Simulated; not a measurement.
## Profile along the In–P line in InP (wurtzite)

InP (wurtzite)

Space group P6₃mc (No. 186); a = b = 4.169 Å, c = 6.846 Å, α = β = 90.00°, γ = 120.00°

```
atom  site  symmetry       x       y       z
----  ----  --------  ------  ------  ------
In      2b       3m.  0.3333  0.6667  0.4999
P       2b       3m.  0.3333  0.6667  0.1253
```

Fields along a shortest In–P line of a (1 -1 0 0) plane (2.56 Å), from In to P, interpolated on the slice's grid (step about 0.2 Å). All values below come from r2SCAN (plane waves to 500 eV, PAW, scalar-relativistic). k mesh 9×9×5. Near the nuclei the fields are pseudised (PAW); where an atom keeps semicore shells as valence, they peak there. InP was placed on the wurtzite prototype; this is a metastable polytype, known from nanowires, while bulk InP at ambient conditions is zinc blende (space group No. 216). InP was relaxed with its symmetry unable to fall.

```csv
distance from In (Å),valence electron density (e/Å³),electron localisation function,density of the highest valence band (e/Å³),density of the lowest conduction band (e/Å³)
0.00,13.14,x,0.000,0.013
0.26,10.04,x,0.009,0.016
0.51,4.74,0.07,0.006,0.025
0.77,1.45,0.21,0.003,0.032
1.02,0.53,0.22,0.026,0.021
1.28,0.44,0.57,0.051,0.008
1.54,0.57,0.88,0.079,0.010
1.79,0.77,0.90,0.104,0.031
2.05,0.63,0.48,0.088,0.037
2.30,0.18,x,0.030,0.013
2.56,0.03,x,0.000,0.000
```

x: too close to a nucleus for the ELF to mean much. Band densities are of whole bands, smooth part only.

Density on the In–P line (2.56 Å) at the local density minimum between the peak at In and the bond maximum nearer P (the lower values close to the P nucleus come from the pseudised density), 1.2 Å from In: 0.43 e/Å³. ELF at that point: 0.4. Character of the In–P contact (rough rule: ELF there above 0.7 covalent, below 0.2 ionic, polar between): polar, between covalent and ionic.
